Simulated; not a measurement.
Property card for two-dimensional VP4Si2

VP$_{4}$Si$_{2}$:
```yaml
crystal:
  lattice:
    - [3.48813, 0.00000, 0.00000]
    - [-1.74407, 3.02081, 0.00000]
    - [0.00000, 0.00000, 45.00000]
  atoms:
    - { symbol: P, position: [0.33333, 0.66667, 0.39720] }
    - { symbol: Si, position: [0.66667, 0.33333, 0.41985] }
    - { symbol: P, position: [0.66667, 0.33333, 0.46979] }
    - { symbol: V, position: [0.00000, 0.00000, 0.50000] }
    - { symbol: P, position: [0.66667, 0.33333, 0.53021] }
    - { symbol: Si, position: [0.66667, 0.33333, 0.58015] }
    - { symbol: P, position: [0.33333, 0.66667, 0.60280] }
```
The run is spin-polarised; directions of the spins, atom by atom: 0 0 0 ↑ 0 0 0.
The layer is periodic in x and y and isolated along z.

Method: plane-wave PAW PBE. Lattice and atoms are relaxed at this level; other levels are named.

Structure:

```yaml
In-plane lattice: a = 3.488 Å
distance_between_the_outermost_nuclei: 9.25 Å
```

Electronic structure:

```yaml
electronic_character: metallic
work_function: 5.31 eV
```

Magnetism:

```yaml
magnetic_order: ferromagnetic
net_moment: 0.14 μB per atom
```

Space group P-6m2 (MA2Z4 (prismatic core, outer Z over the empty site)-type). The layer was typed in or built on a layer type; whether it exists free-standing was not checked. Symmetry was held in the PBE relaxation; its stability against distortions is not shown here. Magnetic state: ferromagnetic, chosen from 2 collinear starts compared on coarse meshes (ties went to the first, and starts can fall back to one state), not a proven ground state. A small band overlap can be real or an error of a semilocal functional.

Potentials: the later of the program's two PAW sets.
